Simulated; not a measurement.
A starting guess for Si2Ni:

```
CELL_PARAMETERS angstrom
      4.28252     0.00000     0.00000
     -2.14126     3.70877     0.00000
      0.00000     0.00000     4.63695
ATOMIC_POSITIONS crystal
  Ni 0.00000 0.00000 0.00000
  Si 0.33333 0.66667 0.50000
  Si 0.66667 0.33333 0.50000
```

Spin-polarised; directions of the starting spins, atom by atom: ↑ 0 0.

**Question.** What pressure does r²SCAN+D4 in a plane-wave PAW code find here?

**Answer.** -14.8 GPa.

**Question.** Cell and atoms are relaxed under the start's symmetry. What changes?

**Answer.** The volume shrinks by 48.4 % and the energy changes by -1050 meV/atom; space group P6/mmm. Structure at the end of this first relaxation, on a coarse k-mesh:
```
CELL_PARAMETERS angstrom
      4.21441     0.00000     0.00000
     -2.10721     3.64979     0.00000
      0.00000     0.00000     2.47115
ATOMIC_POSITIONS crystal
  Ni 0.00000 0.00000 0.00000
  Si 0.33333 0.66667 0.50000
  Si 0.66667 0.33333 0.50000
```

A made-up cell: these elements were put on the sites of a structure type; neither database checked (COD, Materials Project) lists it. It is not the phase usual at ambient conditions (space group No. 225). Symmetry was held in the r²SCAN+D4 relaxation; its stability against distortions is not shown here. The relaxation began spin-polarised and ended with a small moment, 0.57 μB per cell; this magnetic state is not proven the lowest. The cell computed holds one magnetic atom, so no antiferromagnetic order was within reach.

Potentials: the earlier of the program's two PAW sets. The files were generated under PBE; for other functionals the program regenerates the frozen cores, and for LDA and PBEsol the local potential too.
